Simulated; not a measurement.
# Electric field gradients in MoS₂

The cell is an entry of the Crystallography Open Database (COD) whose atoms were relaxed with PBE, the cell held.

Space group P6_3/mmc (No. 194); a = 3.1690, c = 12.3240 Å, γ = 120.00°.

| site | Wyckoff | site symmetry | x | y | z |
| --- | --- | --- | --- | --- | --- |
| Mo | 2c | -6m2 | 0.3333 | 0.6667 | 0.2500 |
| S | 4f | 3m. | 0.3333 | 0.6667 | 0.6233 |

One atom of each set is listed.

The numbers come from a DFT calculation (r2SCAN, plane waves and PAW, scalar-relativistic, collinear spin, 500 eV cutoff, Γ-centred 11×11×3 k-points, Fermi–Dirac smearing 0.02 eV). Start moments as typed (μB): 2 on each Mo, none on the rest.

C_Q = eQV_zz/h, which is 24.18 MHz for Q = 1 b and V_zz = 10²¹ V/m²; η = (V_xx − V_yy)/V_zz.

95Mo: I = 5/2, Q = -22.00 mb; ³³S: I = 3/2, Q = -69.40 mb. Nuclear quadrupole moments: year-2017 set (Pyykkö).

| site | atoms | first shell | V_xx, V_yy, V_zz (10²¹ V/m²) | η | C_Q (MHz) |
| --- | --- | --- | --- | --- | --- |
| Mo | 2 | 6 S at 2.41 Å | 3.85, 3.85, -7.71 | 0.00 | 4.10 |
| S | 4 | 3 Mo at 2.41 Å | 2.69, 2.69, -5.38 | 0.00 | 9.03 |

An axis of threefold or higher order runs through Mo and S, so V_zz lies along it and η is zero.

The program didn't check the stability of this electronic state in full, so a lower one may lie near. Without spin–orbit coupling (the program notes it for Mo) the gradients can shift by some per cent, and by up to a factor of two, as the program warns. The start moments die out, and the run ends without spin.

Timing: the run behind this (6 atoms in its input) needed 8.9 s of wall time on 4 threads of AMD EPYC 9R45 (Zen 5), with a peak memory of 0.88 GiB. The command was `dft run input.yaml --threads 4 --pin off --max-ram 10240MiB --backend cpu --events-out ev --progress --plain --runs-dir out`. The host was shared, so the time is rough. The program was a development build.
